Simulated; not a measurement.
The relaxed structure here is a generated cell of SiW: the first start was made by placing the elements on the sites of a structure type, and the end was not matched to a known phase here, so it may be hypothetical.

One stationary structure of SiW. Space group Cmcm (No. 63). The numbers are results of r2SCAN (plane waves to 500 eV, PAW, scalar-relativistic), not measurements.

```cif
data_Si2W2
_chemical_formula_sum 'Si2 W2'
_space_group_name_H-M_alt 'P 1'
_space_group_IT_number 1
_cell_length_a 4.67986
_cell_length_b 4.67986
_cell_length_c 4.15577
_cell_angle_alpha 90.000
_cell_angle_beta 90.000
_cell_angle_gamma 141.664
loop_
_space_group_symop_operation_xyz
  'x, y, z'
loop_
_atom_site_label
_atom_site_type_symbol
_atom_site_fract_x
_atom_site_fract_y
_atom_site_fract_z
_atom_site_occupancy
Si1 Si 0.91494 0.08506 0.75000 1
Si2 Si 0.08506 0.91494 0.25000 1
W1 W 0.63879 0.36121 0.75000 1
W2 W 0.36121 0.63879 0.25000 1
```

| Property | Result |
|---|---|
| Volume per atom | 14.11 Å³ |
| Band gap | zero (metallic) |
| Density of states at the Fermi level | about 0.33 states/eV/atom (0.05 eV Fermi–Dirac broadening, 16×16×11 k-mesh) |
| Shortest distances | Si–W 2.44 Å; Si–Si 2.57 Å; W–W 3.07 Å |
| k-mesh | 16×16×11 |

Band energies at high-symmetry points (eV from the Fermi level; labels of this space group; no spin-orbit coupling), from −5 eV up to 2.2 eV:

```json
[
 {"point": "Γ", "energies": "-4.91 -4.22 -2.69 -2.29 -1.57 -0.14 0.37 0.57 1.13 1.19"},
 {"point": "Y", "energies": "-4.83 -4.80 -3.89 -2.10 -1.35 -1.24 -0.56 1.63 1.77"},
 {"point": "C0", "energies": "-4.87 -3.72 -3.30 -1.98 -1.46 -1.44 1.36 2.14"},
 {"point": "Σ0", "energies": "-4.87 -3.72 -3.30 -1.98 -1.46 -1.44 1.36 2.14"},
 {"point": "Z", "energies": "-3.70 -3.70 -2.14 -2.14 -1.17 -1.17 2.14 2.14"},
 {"point": "A0", "energies": "-4.03 -4.03 -3.17 -3.17 -0.55 -0.55 1.61 1.61"},
 {"point": "E0", "energies": "-4.03 -4.03 -3.17 -3.17 -0.55 -0.55 1.61 1.61"},
 {"point": "T", "energies": "-3.04 -3.04 -1.51 -1.51 -0.91 -0.91 0.17 0.17"}
]
```

No spin polarisation in the result.

The run could not lose the symmetry of its start: the end is stationary, and may be a saddle point rather than a minimum.
